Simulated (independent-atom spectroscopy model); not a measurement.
Model calculation of the specular X-ray reflectivity by Parratt recursion with Névot-Croce roughness and Henke factors; no beam divergence or background; θ is the grazing angle of incidence, not 2θ. Photon energy 8047.8 eV (λ = 1.5406 Å).

Task: A film of PbS lies on InP (density 4.81 g/cm³, roughness 0.39 nm). What thickness, density and surface roughness give this curve?

| θ (°) | log₁₀ R |
| --- | --- |
| 0.08 | -0.02 |
| 0.11 | -0.03 |
| 0.14 | -0.04 |
| 0.17 | -0.05 |
| 0.2 | -0.06 |
| 0.23 | -0.08 |
| 0.26 | -0.10 |
| 0.29 | -0.14 |
| 0.32 | -0.21 |
| 0.35 | -0.46 |
| 0.38 | -0.79 |
| 0.41 | -1.10 |
| 0.44 | -1.31 |
| 0.47 | -1.37 |
| 0.5 | -1.73 |
| 0.53 | -1.76 |
| 0.56 | -1.78 |
| 0.59 | -2.08 |
| 0.62 | -2.20 |
| 0.65 | -2.10 |
| 0.68 | -2.27 |
| 0.71 | -2.56 |
| 0.74 | -2.47 |
| 0.77 | -2.44 |
| 0.8 | -2.69 |
| 0.83 | -2.88 |
| 0.86 | -2.73 |
| 0.89 | -2.76 |
| 0.92 | -3.04 |
| 0.95 | -3.13 |
| 0.98 | -2.97 |
| 1.01 | -3.03 |
| 1.04 | -3.33 |
| 1.07 | -3.36 |
| 1.1 | -3.20 |
| 1.13 | -3.28 |
| 1.16 | -3.58 |
| 1.19 | -3.58 |
| 1.22 | -3.42 |
| 1.25 | -3.51 |
| 1.28 | -3.80 |
| 1.31 | -3.79 |
| 1.34 | -3.62 |
| 1.37 | -3.71 |
| 1.4 | -4.01 |
| 1.43 | -3.99 |
| 1.46 | -3.82 |
| 1.49 | -3.90 |
| 1.52 | -4.19 |
| 1.55 | -4.19 |

Result: The curve was made with thickness 35.5 nm, density 7.08 g/cm³ and roughness 0.38 nm. In a fit the fringe spacing fixes the thickness, the fringe contrast, and the critical angle where the film's is the higher one, the density, and the decay at high angle the roughness. Three successive clear minima on this grid, from 1.16° to 1.4°, give λ/(2Δsin θ) ≈ 37 nm without a refraction correction.
